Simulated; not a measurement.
This cell of Ta₄N₅ (space group I4/m) is off equilibrium:

```
Ta4N5
1.0
   -3.43891     3.43891     2.14520
    3.43891    -3.43891     2.14520
    3.43891     3.43891    -2.14520
Ta N
4 5
Direct
  0.21608   0.60498   0.82105
  0.78392   0.39502   0.17895
  0.39502   0.21608   0.61110
  0.60498   0.78392   0.38890
  0.50000   0.50000   0.00000
  0.09223   0.30782   0.40004
  0.90777   0.69218   0.59996
  0.69218   0.09223   0.78441
  0.30782   0.90777   0.21559
```

These are PBEsol (plane waves to 420 eV, PAW, scalar-relativistic) values and carry that method's errors. k mesh 13×13×13 (Γ-centred), Fermi-Dirac smearing 0.05 eV. E stands for the smeared free energy. Compression counts positive. Spin-orbit coupling is left out, though Ta is heavy. Ta4N5 is run without spin polarisation. Ta4N5 was relaxed with its symmetry unable to fall. This structure of Ta4N5 comes from the Materials Project and wasn't matched to a measured cell, so whether it has been observed is unchecked.

Q: What is the stress tensor (GPa)?

A: 
```
   -6.7      0.0      0.0
    0.0     -6.7      0.0
    0.0      0.0     -7.8
```
The pressure, a third of the trace, is -7.1 GPa.

Q: It is the relaxed cell scaled evenly to V/V₀ = 1.024, atoms relaxed where free. What is its energy relative to the relaxed cell?

A: 6 meV/atom.

(A scan under strain: stresses follow from slopes of the energy per volume, elastic moduli from its curvatures.)
